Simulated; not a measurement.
Task: Each is relaxed and computed with r²SCAN (plane waves, PAW). Which is the only metal?
(A) B2CO, P-4m2 (B on 2g, C on 1a, O on 1c)
(B) SiCO4, I-4 (Si on 2a, C on 2c, O on 8g)
(C) HfO2, Pca2_1 (Hf on 4a, O on 4a, O on 4a)
(D) HfC, CsCl type

Result: D, HfC, CsCl type. HfC: metal; B2CO: gap 2.19 eV (indirect); HfO2: gap 4.94 eV (indirect); SiCO4: gap 7.90 eV (indirect). Constructed cells (a structure type filled with these elements, in neither database checked): HfC, CsCl type. Typed or built starts, not in the databases checked: B2CO, P-4m2 (B on 2g, C on 1a, O on 1c); SiCO4, I-4 (Si on 2a, C on 2c, O on 8g). Not the usual ambient phase: HfC, CsCl type; HfO2, Pca2_1 (the ambient phase is monoclinic, P2_1/c). Unstable at this level: HfC, CsCl type. All cells were relaxed under the symmetry of their starts (and spin orders); stability against distortions was not tested throughout. Rows with no word on spin ran without spin polarisation. Spin–orbit coupling is left out wherever it is not named.

Potentials: the earlier of the program's two PAW sets. The files were generated under PBE; for other functionals the program regenerates the frozen cores, and for LDA and PBEsol the local potential too.
